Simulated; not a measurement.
MoSe$_{2}$ (2H-MoS2 type, space group P6_3/mmc)

```
MoSe2
1.0
    3.27700     0.00000     0.00000
   -1.63850     2.83796     0.00000
    0.00000     0.00000    12.73102
Mo Se
2 4
Cartesian
  0.00000   1.89198   3.18275
  1.63850   0.94599   9.54826
  0.00000   1.89198   7.87436
  1.63850   0.94599   1.50885
  1.63850   0.94599   4.85666
  0.00000   1.89198  11.22217
```

In this cell atom 1 (Mo, nearest neighbour Se at 2.526 Å; its periodic images, 3.3 Å or more away, move with it) is moved by u·(1.000, 0.000, 0.000) + v·(0.000, 0.000, 1.000); the rest is frozen.

Method: PBE-D3(BJ) (plane waves to 420 eV, PAW, scalar-relativistic). k mesh 9×9×2 (Γ-centred), Fermi-Dirac smearing 0.05 eV. Compression counts positive. Points where atoms come too close for the PAW data are left out (x in tables, blank in figures). As the smearing reaches across the gap at some points, energies and forces of such displacements shift with the k mesh and the smearing. MoSe2 is run without spin polarisation. MoSe2 was relaxed with its symmetry unable to fall. The PAW data are the program's earlier set.

```tsv
P (GPa)	u = -0.380	u = -0.190	u = 0.000	u = 0.190	u = 0.380
v = -0.380	x	…	5.2	…	x
v = -0.190	5.2	2.4	…	2.4	5.2
v = 0.000	…	0.9	0.0	0.9	…
v = 0.190	5.2	2.4	…	2.4	5.2
v = 0.380	x	…	5.2	…	x
```

Q: Fill in the missing entries.

A: 
- v = -0.380, u = -0.190: 6.4
- v = -0.380, u = 0.190: 6.4
- v = -0.190, u = 0.000: 1.4
- v = 0.000, u = -0.380: 3.6
- v = 0.000, u = 0.380: 3.6
- v = 0.190, u = 0.000: 1.4
- v = 0.380, u = -0.190: 6.4
- v = 0.380, u = 0.190: 6.4

(For displaced atoms, the force is minus the slope of the energy, and its curvature is a force constant, which sets phonon frequencies.)
